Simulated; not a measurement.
**Two-dimensional Nb2CH2N2, first-principles data**

Nb2CH2N2:
```
CELL_PARAMETERS angstrom
      3.16882     0.00000     0.00000
     -1.58441     2.74428     0.00000
      0.00000     0.00000    40.00000
ATOMIC_POSITIONS crystal
  Nb 0.66667 0.33333 0.46913
  C  0.00000 0.00000 0.50000
  Nb 0.33333 0.66667 0.53087
  N  0.66667 0.33333 0.56046
  N  0.33333 0.66667 0.43954
  H  0.66667 0.33333 0.58601
  H  0.33333 0.66667 0.41399
```
Free-standing layer in the xy plane with vacuum along z and no interaction between images.

Method: plane-wave PAW PBE. Lattice and atoms are relaxed at this level; other levels are named.

### Structure

| Property | Result |
|---|---|
| In-plane lattice | a = 3.169 Å |
| Distance between the outermost nuclei | 6.88 Å |

### Electronic structure

| Quantity | Result |
|---|---|
| Electronic character | metallic |
| Work function | 2.70 eV |
| Gap with spin–orbit coupling | none |

Space group P-3m1. The layer was typed in or built on a layer type; whether it exists free-standing was not checked. Symmetry was held in the PBE relaxation; its stability against distortions is not shown here. The run is not spin-polarised. Spin–orbit coupling is left out wherever it is not named.

Potentials: the later of the program's two PAW sets.
